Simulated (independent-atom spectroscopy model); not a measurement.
Simulated survey. Each area is atoms × Dirac-Hartree-Slater cross section × dipole angular factor (unpolarised light) × TPP-2M mean free path, with flat transmission and tabulated elemental binding energies, so there are no chemical shifts. The TPP-2M gap parameter is set to 0, which shortens the paths if the solid is an insulator. Listed are full shells bound by more than 14 eV, with kinetic energy above 150 eV and area above 1 % of the strongest (a doublet is listed only if both partners pass the cuts on binding and kinetic energy, and then whole if its stronger partner passes 1 %); Auger lines and the 2s levels of N, O and F are left out, and shallow levels are bands in real solids. Conditions: photon energy 1486.7 eV, 45° between source and analyser; density 7.722 g/cm³.

Question: Which composition gives this spectrum?

```csv
binding energy (eV),relative intensity
18.7,7.0
20.0,5.0
36.0,1.6
100.0,12.1
103.5,6.3
142.6,59.9
159.5,5.9
271.0,19.8
286.0,8.9
378.6,6.9
1116.4,48.9
1143.2,24.2
1189.6,100.0
1221.9,65.6
1299.0,8.6
```

In this model the signal per atom, relative to the largest, is 0.489 for the peak at 1116.4, 1.00 for the peak at 1189.6.

A. GdGa₂
B. GdGa₃
C. GdGa₆
D. GdGa

Answer: D. Assignments: 18.7 Ga 3d, 20.0 Gd 5p, 36.0 Gd 5s, 100.0 Ga 3p3/2, 103.5 Ga 3p1/2, 142.6 Gd 4d, 159.5 Ga 3s, 271.0 Gd 4p3/2, 286.0 Gd 4p1/2, 378.6 Gd 4s, 1116.4 Ga 2p3/2, 1143.2 Ga 2p1/2, 1189.6 Gd 3d5/2, 1221.9 Gd 3d3/2, 1299.0 Ga 2s. Intensity over signal per atom gives Ga 48.9/0.489 ≈ 100, Gd 100.0/1.00 ≈ 100, in the ratio 1 : 1.
